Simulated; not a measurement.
TeO$_{2}$:
```cif
data_O8Te4
_chemical_formula_sum 'Te4 O8'
_space_group_name_H-M_alt 'P 1'
_space_group_IT_number 1
_cell_length_a 4.29518
_cell_length_b 4.94037
_cell_length_c 8.56497
_cell_angle_alpha 90.000
_cell_angle_beta 90.000
_cell_angle_gamma 90.000
loop_
_space_group_symop_operation_xyz
  'x, y, z'
loop_
_atom_site_label
_atom_site_type_symbol
_atom_site_fract_x
_atom_site_fract_y
_atom_site_fract_z
_atom_site_occupancy
Te1 Te 0.36278 0.02828 0.60159 1
Te2 Te 0.13722 0.97172 0.10159 1
Te3 Te 0.86278 0.47172 0.39841 1
Te4 Te 0.63722 0.52828 0.89841 1
O1 O 0.77801 0.14046 0.54006 1
O2 O 0.72199 0.85954 0.04006 1
O3 O 0.27801 0.35954 0.45994 1
O4 O 0.22199 0.64046 0.95994 1
O5 O 0.18055 0.77099 0.28528 1
O6 O 0.31945 0.22901 0.78528 1
O7 O 0.68055 0.72901 0.71472 1
O8 O 0.81945 0.27099 0.21472 1
```

Relaxed with PBEsol.

Task: Give the optical modes at the zone centre with their infrared activity from DFPT, plane-wave PAW PBEsol.

Result: Transverse frequencies, without the LO–TO term; a row sums one degenerate level.

```csv
ω (cm⁻¹),degeneracy,IR ((D/Å)²/amu),activity,symmetry
56,1,0.00,IR-inactive,A
85,1,5.19,IR,B1
102,1,0.56,IR,B2
115,1,0.00,IR-inactive,A
130,1,2.30,IR,B3
137,1,0.08,IR,B1
143,1,0.81,IR,B3
156,1,0.06,IR,B2
157,1,0.00,IR-inactive,A
173,1,0.00,IR-inactive,A
178,1,12.32,IR,B2
196,1,0.19,IR,B1
202,1,5.31,IR,B3
209,1,0.00,IR-inactive,A
266,1,1.21,IR,B2
275,1,14.04,IR,B1
285,1,20.20,IR,B3
293,1,0.00,IR-inactive,A
294,1,17.71,IR,B2
298,1,0.09,IR,B3
346,1,4.15,IR,B1
408,1,0.00,IR-inactive,A
412,1,34.48,IR,B3
417,1,60.00,IR,B1
500,1,22.36,IR,B2
559,1,0.00,IR-inactive,A
570,1,38.12,IR,B3
628,1,32.93,IR,B1
641,1,0.00,IR-inactive,A
661,1,16.20,IR,B2
686,1,9.65,IR,B2
735,1,10.55,IR,B1
776,1,0.18,IR,B3
```

Task: How high does the top mode go among those that the LO–TO term moves?

Result: 680 cm⁻¹ for q along x, 737 cm⁻¹ for q along y, 781 cm⁻¹ for q along z.

Space group P2_12_12_1. The first step of the workflow began from a Materials Project structure, measured or hypothetical; the Crystallography Open Database files this formula in space group No. 19, but the cells were not matched. Whether it is the stable phase at ambient conditions was not checked. The cell was relaxed with PBEsol under the symmetry of its start; phonons on a q-mesh show no instability. Spin–orbit coupling is left out wherever it is not named.

Potentials: the earlier of the program's two PAW sets. The files were generated under PBE; for other functionals the program regenerates the frozen cores, and for LDA and PBEsol the local potential too.
